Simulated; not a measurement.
**Pt$_{2}$Au: reading a single point**

```
Au Pt
1.0
     0.00000    3.64936    3.64936
     3.64936    0.00000    3.64936
     3.64936    3.64936    0.00000
Au Pt
2 4
Direct
  0.00000 0.00000 0.00000
  0.25000 0.25000 0.25000
  0.62500 0.62500 0.62500
  0.12500 0.62500 0.62500
  0.62500 0.62500 0.12500
  0.62500 0.12500 0.62500
```

Level: r2SCAN, no spin polarisation; 500 eV; 8×8×8 Γ-centred mesh; fermi-dirac occupations (width 0.1 eV); the program, fixed geometry.

**Contacts.** Pt–Pt at 2.58 Å: least valence density 0.53 e/Å³ and ELF 0.30 there. Au–Pt at 3.03 Å: least valence density 0.23 e/Å³ and ELF 0.18 there. Au–Au at 3.16 Å: least valence density 0.16 e/Å³ and ELF 0.13 there. These are pseudo-fields; inside the PAW spheres they differ from the all-electron ones.
**At the Fermi level.** It is a metal, with about 3.1 states/eV a cell as the mean within 0.25 eV of the Fermi level, mostly Pt d (72 %).
**Charges.** Bader charges in e: Pt -0.09, Au +0.18. In the mean Au gives up most and Pt takes most, against the order of Pauling's electronegativities.
**Formation energy.** 0.23 eV an atom against the elements' usual phases (free molecules for gases, crystals otherwise, with no correction for O₂ or N₂), so at this geometry it isn't bound against them. Relaxing would lower it.
**Stress.** The pressure is 11.8 GPa (compression positive), so with the atoms held at these fractions the cell would first expand.

Origin: a known structure type with other elements, at an estimated volume, so it need not be a known compound.

Time and hardware: the run behind this (6 atoms in its input) took 60 s on one thread (processor not recorded). The program was a development build.
